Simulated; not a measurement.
HfGeN₄Si:
```yaml
crystal:
  lattice:
    - [3.10518, 0.00000, 0.00000]
    - [-1.55259, 2.68916, 0.00000]
    - [0.00000, 0.00000, 40.00000]
  atoms:
    - { symbol: N, position: [0.66667, 0.33333, 0.41143] }
    - { symbol: Si, position: [0.00000, 0.00000, 0.42301] }
    - { symbol: N, position: [0.00000, 0.00000, 0.46689] }
    - { symbol: Hf, position: [0.33333, 0.66667, 0.49700] }
    - { symbol: N, position: [0.66667, 0.33333, 0.52681] }
    - { symbol: Ge, position: [0.66667, 0.33333, 0.57363] }
    - { symbol: N, position: [0.00000, 0.00000, 0.58857] }
```
The layer is periodic in x and y and isolated along z.

Relaxed with PBE. Special points in fractions of this cell's reciprocal vectors: Γ (0.000, 0.000, 0.000); M (0.500, 0.000, 0.000); K (0.333, 0.333, 0.000).

Task: List the band energies nearest the valence-band maximum at these points for DFT-PBE with PAW potentials.

Result: In eV from the valence-band maximum; about four levels below and three above (degenerate sets whole), none deeper than 8.9 eV; points with the same levels are listed once.

| k | below | above |
|---|---|---|
| Γ | -2.14 -2.14 -1.12 0.00 0.00 | 1.74 3.15 3.91 3.91 |
| M | -2.43 -1.52 -0.59 -0.56 | 1.28 3.32 3.93 |
| K | -3.20 -1.36 -1.32 -0.81 | 4.40 4.45 4.80 |

Space group P3m1 (Janus MA2Z4-type). The layer was typed in or built on a layer type; whether it exists free-standing was not checked. Symmetry was held in the PBE relaxation; whether a distortion lowers the energy is not shown. The run is not spin-polarised. Spin–orbit coupling is left out wherever it is not named.

Potentials: the later of the program's two PAW sets.
